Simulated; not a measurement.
A run. Input:

Input:
```yaml
crystal:
  lattice:
    - [1.48092, -4.50303, 0.0]
    - [1.48092, 4.50303, 0.0]
    - [0.0, 0.0, 3.7168]
  atoms:
    - { symbol: Al, position: [0.639, 0.361, 0.25], spin: 0.0 }
    - { symbol: Ni, position: [0.918, 0.082, 0.25], spin: 2.0 }
    - { symbol: Al, position: [0.361, 0.639, 0.75], spin: 0.0 }
    - { symbol: Ni, position: [0.082, 0.918, 0.75], spin: 2.0 }
kpoints:
  mp_grid: { grid: [12, 12, 9] }
basis: { xc_grid: 2 }
hamiltonian:
  xc: pbe
  pseudopotentials: { paw: { folder: ./paw }, kind: paw }
magnetization: { spin_polarized: true }
scf:
  occupations: { method: gaussian, width: 0.1 }
relax:
  f_tol: 0.02
  max_steps: 150
  cell: {}
output: { eigenvalues: true, populations: true }
```

Output (shortened):

```
Pseudopotential: Al, paw, valence charge 3
Pseudopotential: Ni, paw, valence charge 18
Functional definition: PBE
Crystal: 4 atoms, lattice volume = 49.572 Å³
Basis set: ecut = 420 eV, 947 PW (Γ), exchange–correlation on 64×64×50 points (8 copies of the dense FFT grid, shifted against one another)
Bands: 28, of which v1, the nominal top of the filled ones, is band 21 counted from 1 (20 counted from 0)
Symmetry: 8 space group operations
Space group: Cmcm (ITA 63), of the structure as read, at distance tolerance 3.7e-5 Å
k-points: 215 of 1296
Starting moments: Σ|m| = 4 μB on 2 of 4 sites
Mixer restart at iter 1: flushing history
spin=Collinear: Kerker preconditioning applied to the charge; magnetization (m = ρ↑ − ρ↓) channel mixes plain (no charge-response kernel on spin).
Mixer restart at iter 7: flushing history
WARN: the starting moments were not kept: the SCF closed with an absolute magnetisation of 6.3e-7 μB, where they sum to 4 μB in size (2 sites) …
SCF 1 converged in 15 iterations: F = -12756.008320 eV  dr2 = 1.14e-10
relax step   1: F+E_penalty+E_count = -12756.00831989 eV  Δ(F+E_penalty+E_count) = +0.000e0 eV  max|allowed force component| = 7.919e-1 eV/Å  Δτ_max = 0.0000 Å  P = +9.132 GPa  Ω = 49.572 Å³  (15 SCF iters, dr2 threshold 1.00e-7 eV, accepted)
Crystal: 4 atoms, lattice volume = 50.230 Å³
Basis set: ecut = 420 eV, 983 PW (Γ), exchange–correlation on 64×64×50 points (8 copies of the dense FFT grid, shifted against one another)
Starting moments: Σ|m| = 4 μB on 2 of 4 sites; this step starts from the density that it was given
spin=Collinear: Kerker preconditioning applied to the charge; magnetization (m = ρ↑ − ρ↓) channel mixes plain (no charge-response kernel on spin).
the search or the solves at the SCF's close seem to have found levels that the self-consistency loop had missed (the run counts 2) …
the starting moments were not kept: the SCF closed with an absolute magnetisation of 4.0e-6 μB, where they sum to 4 μB in size (2 sites) …
SCF 2 converged in 9 iterations: F = -12756.246181 eV  dr2 = 4.89e-8
relax step   2: F+E_penalty+E_count = -12756.24618059 eV  Δ(F+E_penalty+E_count) = -2.379e-1 eV  max|allowed force component| = 5.161e-1 eV/Å  Δτ_max = 0.0480 Å  P = +4.134 GPa  Ω = 50.230 Å³  energy of the carried Pulay correction = -2.386e-4 eV  (9 SCF …
Crystal: 4 atoms, lattice volume = 50.101 Å³
Basis set: ecut = 420 eV, 979 PW (Γ), exchange–correlation on 64×64×50 points (8 copies of the dense FFT grid, shifted against one another)
spin=Collinear: Kerker preconditioning applied to the charge; magnetization (m = ρ↑ − ρ↓) channel mixes plain (no charge-response kernel on spin).
the search or the solves at the SCF's close seem to have found levels that the self-consistency loop had missed (the run counts 1) …
the starting moments were not kept: the SCF closed with an absolute magnetisation of 2.4e-6 μB, where they sum to 4 μB in size (2 sites) …
SCF 3 converged in 12 iterations: F = -12756.406720 eV  dr2 = 9.24e-12
relax step   3: F+E_penalty+E_count = -12756.40671981 eV  Δ(F+E_penalty+E_count) = -1.605e-1 eV  max|allowed force component| = 1.162e-1 eV/Å  Δτ_max = 0.0759 Å  P = +1.435 GPa  Ω = 50.101 Å³  energy of the carried Pulay correction = -1.921e-4 eV  (12 SCF …
Crystal: 4 atoms, lattice volume = 50.113 Å³
the starting moments were not kept: the SCF closed with an absolute magnetisation of 9.9e-6 μB, where they sum to 4 μB in size (2 sites) …
SCF 4 converged in 9 iterations: F = -12756.416804 eV  dr2 = 1.53e-7
relax step   4: F+E_penalty+E_count = -12756.41680423 eV  Δ(F+E_penalty+E_count) = -1.008e-2 eV  max|allowed force component| = 5.283e-2 eV/Å  Δτ_max = 0.0232 Å  P = +0.457 GPa  Ω = 50.113 Å³  energy of the carried Pulay correction = -1.964e-4 eV  (9 SCF …
Crystal: 4 atoms, lattice volume = 50.667 Å³
Basis set: ecut = 420 eV, 987 PW (Γ), exchange–correlation on 64×64×50 points (8 copies of the dense FFT grid, shifted against one another)
the starting moments were not kept: the SCF closed with an absolute magnetisation of 8.3e-6 μB, where they sum to 4 μB in size (2 sites) …
SCF 5 converged in 10 iterations: F = -12756.418502 eV  dr2 = 5.95e-10
relax step   5: F+E_penalty+E_count = -12756.41850205 eV  Δ(F+E_penalty+E_count) = -1.698e-3 eV  max|allowed force component| = 3.907e-2 eV/Å  Δτ_max = 0.0176 Å  P = -0.829 GPa  Ω = 50.667 Å³  energy of the carried Pulay correction = -3.954e-4 eV  (10 SCF …
Crystal: 4 atoms, lattice volume = 50.358 Å³
the starting moments were not kept: the SCF closed with an absolute magnetisation of 8.8e-6 μB, where they sum to 4 μB in size (2 sites) …
SCF 6 converged in 9 iterations: F = -12756.420012 eV  dr2 = 6.74e-9
relax step   6: F+E_penalty+E_count = -12756.42001226 eV  Δ(F+E_penalty+E_count) = -1.510e-3 eV  max|allowed force component| = 2.393e-3 eV/Å  Δτ_max = 0.0082 Å  P = -0.027 GPa  Ω = 50.358 Å³  energy of the carried Pulay correction = -2.846e-4 eV  (9 SCF …
Crystal: 4 atoms, lattice volume = 50.349 Å³
the starting moments were not kept: the SCF closed with an absolute magnetisation of 7.4e-6 μB, where they sum to 4 μB in size (2 sites) …
SCF 7 converged in 7 iterations: F = -12756.420032 eV  dr2 = 1.30e-8
relax step   7: F+E_penalty+E_count = -12756.42003189 eV  Δ(F+E_penalty+E_count) = -1.963e-5 eV  max|allowed force component| = 3.560e-4 eV/Å  Δτ_max = 0.0009 Å  P = -0.009 GPa  Ω = 50.349 Å³  energy of the carried Pulay correction = -2.813e-4 eV  (7 SCF …
Crystal: 4 atoms, lattice volume = 50.349 Å³
Basis set: ecut = 420 eV, 987 PW (Γ), exchange–correlation on 72×72×54 points (8 copies of the dense FFT grid, shifted against one another)
the starting moments were not kept: the SCF closed with an absolute magnetisation of 1.8e-8 μB, where they sum to 4 μB in size (2 sites) …
SCF 8 converged in 10 iterations: F = -12756.422352 eV  dr2 = 9.63e-12
relax step   8: F+E_penalty+E_count = -12756.42235221 eV  Δ(F+E_penalty+E_count) = -2.320e-3 eV  max|allowed force component| = 8.019e-4 eV/Å  Δτ_max = 0.0000 Å  P = +0.118 GPa  Ω = 50.349 Å³  stress off target by 2.51e-1 GPa  SCF on the basis re-selected at …
Crystal: 4 atoms, lattice volume = 50.387 Å³
the starting moments were not kept: the SCF closed with an absolute magnetisation of 1.0e-6 μB, where they sum to 4 μB in size (2 sites) …
SCF 9 converged in 8 iterations: F = -12756.422386 eV  dr2 = 2.81e-8
relax step   9: F+E_penalty+E_count = -12756.42238631 eV  Δ(F+E_penalty+E_count) = -3.410e-5 eV  max|allowed force component| = 9.587e-4 eV/Å  Δτ_max = 0.0005 Å  P = -0.009 GPa  Ω = 50.387 Å³  energy of the carried Pulay correction = -1.192e-5 eV  (8 SCF …
Crystal: 4 atoms, lattice volume = 50.387 Å³
the starting moments were not kept: the SCF closed with an absolute magnetisation of 6.3e-9 μB, where they sum to 4 μB in size (2 sites) …
SCF 10 converged in 8 iterations: F = -12756.422398 eV  dr2 = 5.13e-12
relax step  10: F+E_penalty+E_count = -12756.42239767 eV  Δ(F+E_penalty+E_count) = -1.137e-5 eV  max|allowed force component| = 9.942e-4 eV/Å  Δτ_max = 0.0000 Å  P = -0.009 GPa  Ω = 50.387 Å³  stress off target by 1.48e-2 GPa  SCF on the basis re-selected at …
the relaxation's final electronic state is not compared with the one that a single-point calculation of its input finds at the relaxed geometry …
SCF converged after 8 iterations
Stability not checked: this state was not tested for a lower state beside it, because too few of the mixer's solves of this state at the end of the SCF gave a …
Magnetization:  0.0000 μB (21.0000 up, 21.0000 down)
Absolute magnetization: 0.0000 μB (∫|ρ↑−ρ↓|, with the PAW one-centre terms)
Spin contamination: 0.0000 ħ² per cell (⟨S²⟩ above its minimum at these occupations)
Per-site moments (μB) at R_I (Å): [(-1.0234544479309425e-10, 1.0299128646905715), (-9.198249958387115e-10, 1.0299128646905715), (-1.0234564798462019e-10, 1.0299128646905715), (-9.198251258804307e-10, 1.0299128646905715)]
Free energy (F): -12756.422398 eV
Harris-Foulkes:  -12756.422398 eV  (|F-HF|=9.09e-12)
Internal energy: -12756.410807 eV  (E = F + TS)
E sigma→0 (E₀):  -12756.416602 eV
Entropy (-TS):   -0.011591 eV (-2.898 meV/atom)
Fermi energy:    12.921971 eV
--- Per-component energies (eV) ---
  E_band       = -709.013189
  E_kinetic    = 732.935413
  E_local      = -8101.629235  (includes V_loc(G=0)·N_el)
  E_nonlocal   = -216.872086
  E_hartree    = 4219.483251
  E_xc         = -303.765182
  E_vxc        = -353.130856  (∫ρ·V_xc dr)
  E_paw        = -4254.476194  (= ΣΔE_a)
  E_vpaw       = -1209.284518  (= ΣTr[D̂ρ^β])
  E_aug_tail   = 0.001885  (compensation charges beyond the density's cutoff)
  E_ewald      = -4832.088660
  E_smearing   = -0.011591  (= −TS)
  E_closure    = 0.000000  (closes the sum)
  Σ components = -12756.422398   (vs F -12756.422398, Δ=0.00e0)
--- Forces (eV/Å), atoms counted from 1 ---
  atom   1  Al     0.00000000     0.00099416     0.00000000
  atom   2  Ni     0.00000000     0.00033257     0.00000000
  atom   3  Al     0.00000000    -0.00099416     0.00000000
  atom   4  Ni     0.00000000    -0.00033257     0.00000000
  max |Σ_I F_I| component: 3.25e-19 eV/Å
--- Stress (GPa, compression-positive) ---
       -0.014849       0.000000       0.000000
        0.000000      -0.008170       0.000000
        0.000000       0.000000      -0.003433
  P = ⅓ Tr σ = -0.0088 GPa (-0.088 kbar)
--- Band table (eV; the first three rows and the last of 430) ---
  k-point 0 ↑: bands = ["-90.2581", "-90.2471", "-50.7051", "-50.6832", "-50.6495", "-50.6365", "-50.6268", "-50.6171", "2.2010", "7.2854", "8.5083", "9.8523", "9.8652", "10.0667", "10.8329", "11.2584", "11.2978", "11.5256", "11.6608", "11.8402", "11.9147", …
  k-point 1 ↑: bands = ["-90.2578", "-90.2474", "-50.7050", "-50.6844", "-50.6486", "-50.6364", "-50.6265", "-50.6174", "2.3182", "7.2471", "8.5673", "9.3957", "9.9238", "10.0843", "10.7244", "11.2346", "11.2788", "11.4915", "11.6888", "11.8577", "12.0077", …
  k-point 2 ↑: bands = ["-90.2568", "-90.2484", "-50.7043", "-50.6876", "-50.6463", "-50.6363", "-50.6257", "-50.6183", "2.6673", "6.9036", "8.7276", "8.8123", "9.9630", "10.1314", "10.6312", "11.1678", "11.2430", "11.4149", "11.7515", "11.8281", "11.8887", …
  k-point 214 ↓: bands = ["-90.2536", "-90.2516", "-50.7004", "-50.6966", "-50.6402", "-50.6378", "-50.6228", "-50.6211", "5.3194", "5.7534", "6.4763", "6.9613", "10.2456", "10.2704", "10.3643", "10.6197", "11.2691", "11.3062", "11.7124", "11.8342", …
--- Relaxed structure (8 steps of the walk, 8 accepted, 2 SCFs on fresh bases) ---
  F+E_penalty+E_count = -12756.42239767 eV   max|allowed force component| = 9.942e-4 eV/Å   (the final SCF, on the basis selected at the relaxed cell)
  cell:  # Å, volume = 50.3874 Å³
    - [1.339466756938777, -4.692242537700229, -3.01200650900012e-17]
    - [1.339466756938777, 4.692242537700229, 3.01200650900012e-17]
    - [0.0, 2.4861095290619083e-17, 4.008481689751868]
  atoms:
    - { symbol: Al, position: [0.6543310901984762, 0.34566890980152376, 0.25] }
    - { symbol: Ni, position: [0.9203828170428912, 0.0796171829571089, 0.25] }
    - { symbol: Al, position: [0.34566890980152376, 0.6543310901984762, 0.75] }
    - { symbol: Ni, position: [0.0796171829571089, 0.9203828170428912, 0.75] }
--- Löwdin populations: 4 sites ---
  site symbol       q [e]    m [muB]
     0     Al      3.2802     0.0000
     1     Ni     17.5479     0.0000
     2     Al      3.2802     0.0000
     3     Ni     17.5479     0.0000
  spilling = 0.008187 (of n_electrons = 42.000000)
```

Cost: around 5 core-minutes (rough) on shared cores.

The start of the workflow was typed in or built on a structure type; neither database checked (COD, Materials Project) lists it. It is not the phase usual at ambient conditions (space group No. 221). The PBE relaxation kept the symmetry of its start; whether a distortion lowers the energy is not shown. The workflow began spin-polarised and lost its moments.

Potentials: the earlier of the program's two PAW sets.

The program is a plane-wave DFT code.
